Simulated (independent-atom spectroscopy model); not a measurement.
**Photoelectron survey of Ca₄H₁₂Rh₃**

Material: Ca₄H₁₂Rh₃, density 4.158 g/cm³ (from a DFT-relaxed cell). Simulated survey. Each area is atoms × Dirac-Hartree-Slater cross section × dipole angular factor (unpolarised light) × TPP-2M mean free path, with flat transmission and tabulated elemental binding energies, so there are no chemical shifts. The TPP-2M gap parameter is set to 0, which shortens the paths if the solid is an insulator. At this photon energy non-dipole terms are ignored and TPP-2M is extrapolated. Listed are full shells bound by more than 14 eV, with kinetic energy above 150 eV and area above 1 % of the strongest (a doublet is listed only if both partners pass the cuts on binding and kinetic energy, and then whole if its stronger partner passes 1 %); Auger lines and the 2s levels of N, O and F are left out, and shallow levels are bands in real solids.

Input settings:

```yaml
task: "xps"
elements: ["Ca", "H", "Rh"]
counts: [4, 12, 3]
density: 4.158   # g/cm^3
photon_energy: 9251.7   # eV
source_analyser_angle: 90   # deg
valence_electrons: 47
tpp_gap_parameter: 0.0   # eV
```

Conditions: photon energy 9251.7 eV, 90° between source and analyser.

```
binding energy (eV)  assignment  relative intensity
               44.3       Ca 3s                 1.5
               47.3    Rh 4p3/2                 2.8
               50.5    Rh 4p1/2                 1.6
               81.4       Rh 4s                 3.6
              307.2    Rh 3d5/2                 2.5
              311.9    Rh 3d3/2                 1.8
              346.2    Ca 2p3/2                 1.8
              349.7    Ca 2p1/2                0.97
              438.4       Ca 2s                10.9
              496.5    Rh 3p3/2                17.1
              521.3    Rh 3p1/2                 9.7
              628.1       Rh 3s                18.8
             3004.0    Rh 2p3/2                83.8
             3146.0    Rh 2p1/2                47.1
             3412.0       Rh 2s                72.1
             4038.5       Ca 1s               100.0
```

Question: How do the shares of the listed intensity compare with the atomic fractions?

Answer: Rh: 69.4 % of the intensity, 15.8 % of the atoms; Ca: 30.6 % of the intensity, 21.1 % of the atoms. Subshell cross sections and mean free paths differ from peak to peak. No peak is listed for H (not excited, outside the range or under the cut).
